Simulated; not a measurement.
Here is the system:

BaSi:
```yaml
crystal:
  lattice:
    - [2.51408, -6.05944, 0.00000]
    - [2.51408, 6.05944, 0.00000]
    - [0.00000, 0.00000, 4.14298]
  atoms:
    - { symbol: Ba, position: [0.86054, 0.13946, 0.75000] }
    - { symbol: Ba, position: [0.13946, 0.86054, 0.25000] }
    - { symbol: Si, position: [0.55763, 0.44237, 0.75000] }
    - { symbol: Si, position: [0.44237, 0.55763, 0.25000] }
```

This is the PBE-relaxed structure.

All from DFT-PBE with PAW potentials, unless another level is named. Predict the electronic character.

metallic (no gap).

Give the density of states at the Fermi level.

0.34 states/eV per atom (mean over ±0.08 eV).

Next, the formation energy from the elements (no fitted shifts)?

-0.45 eV/atom.

Space group Cmcm. The workflow started from an entry of the Crystallography Open Database (COD). Whether it is the stable phase at ambient conditions was not checked. The cell was relaxed with PBE under the symmetry of its start; its stability against distortions is not shown here. The references are the lowest solids computed at this level, not always the standard phases. Spin–orbit coupling is left out wherever it is not named.

Potentials: the later of the program's two PAW sets.
